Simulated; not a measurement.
# ThGe₂ in the AlB2-type structure

Level of theory: DFT, PBEsol, scalar-relativistic, no spin polarisation; plane waves to 420 eV with PAW datasets, 8×8×8 k-mesh, Gaussian smearing of 0.05 eV; PAW files: the program's generated set soft_2.

```
CELL_PARAMETERS angstrom
4.37795 0.00000 0.00000
-2.18898 3.79142 0.00000
0.00000 0.00000 3.99722
ATOMIC_POSITIONS crystal
Th 0.00000 0.00000 0.00000
Ge 0.33333 0.66667 0.50000
Ge 0.66667 0.33333 0.50000
```

The structure was built from a prototype; whether the compound forms in it isn't claimed.

Cell and atoms are those of this level's equilibrium.

The cell has space group P6/mmm (read at 0.01 Å). In it the stress is 0.00, 0.00, 0.00, 0.00, 0.00, 0.00 GPa and the largest force component 0.000 eV/Å. Each change below starts from this cell, without further relaxation. Stress is in GPa, positive in compression, in the order xx, yy, zz, yz, xz, xy; energies are counted from the cell above and are free energies with the smearing's entropy, which match forces and stress in a metal.

What happens when atom 1 (Th) is moved by 0.05 Å along z?

The energy changes by 11.2 meV per cell, and the force on it along the shift is -0.447 eV/Å (−F/u = 8.94 eV/Å²). Stress: 0.09, 0.09, 0.04, 0.00, 0.00, 0.00.
```
atom  Fx (eV/Å)     Fy      Fz
 Th1      0.000  0.000  -0.447
 Ge2      0.000  0.000   0.223
 Ge3      0.000  0.000   0.223
```
In a harmonic crystal the energy would rise by −½F·u = ½ × 8.94 × 0.05² eV = 11.2 meV, which matches.

A single strain component, atoms carried along, gave the stress 0.60, 0.60, 1.63, 0.00, 0.00, 0.00. Which component, and about how large?

An engineering strain of -1 % in zz; the energy changes by 3.4 meV per cell.

These numbers lack spin–orbit coupling.

Timing: 3 timed runs behind this (PBEsol single point; inputs of 3 atoms) needed 2.4 to 10 s of wall time each, on 4 threads of Arm Neoverse N1. Launch command: `dft run input.yaml --threads 4 --pin off --max-ram 4096MiB --backend cpu --events-out ev --progress --plain --runs-dir out`. The hosts were shared, and the program was a development build.
